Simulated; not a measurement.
AgI:
```xyz
2
Lattice="0.0000 3.2882 3.2882 3.2882 0.0000 3.2882 3.2882 3.2882 0.0000" Properties=species:S:1:pos:R:3 pbc="T T T"
Ag     0.0000     0.0000     0.0000
I      1.6441     1.6441     1.6441
```

Relaxed with r²SCAN.

**Question.** Map the electron localisation function on the plane through (0.000, 0.000, 0.000) spanned by u = [1, 0, 0] and v = [-1, 1, 1] in lattice vectors, from r²SCAN (plane waves, PAW).

**Answer.** x is the fraction of u, y of v (the angle between them is 90°; rows are the nearest grid lines); atoms in the plane: Ag at (0.00, 0.00), I at (0.50, 0.25).
```
|997642112355553211246799|
|987643111123321111346789|
|665432110000000011234566|
|544322110000000011223445|
|111111000000000000111111|
|111110000000000000011111|
|000000000000000000000000|
|000000000000000000000000|
|000000000000000000000000|
|000000000000000000000000|
|000000000000000000000000|
|000000113344443311000000|
|000001245667766542100000|
|000135678888888876531000|
|000246788777777887642000|
|001368877654456778863100|
|001368876532235678863100|
|001368876413314678863100|
|111147876421124678741111|
|111125877543345778521111|
|543211478777777874112345|
|665421257877778752124566|
|987642113677776311246789|
|997642112355553211246799|
```
Scale: ten equal steps from 0.004 (start of '0') to 0.866 (end of '9'), in the order '0123456789'; x runs from 0.000 to 1.00, y from 0.000 (bottom) to 1.00 (top).

The density is the valence pseudo-density with augmentation charge, so density and ELF within about 1 Å of a nucleus are not all-electron values.

Space group F-43m (zinc blende). The cell was relaxed with r²SCAN under the symmetry of its start; phonons on a q-mesh show no instability. The run is not spin-polarised. Spin–orbit coupling is left out wherever it is not named.

Potentials: the later of the program's two PAW sets.
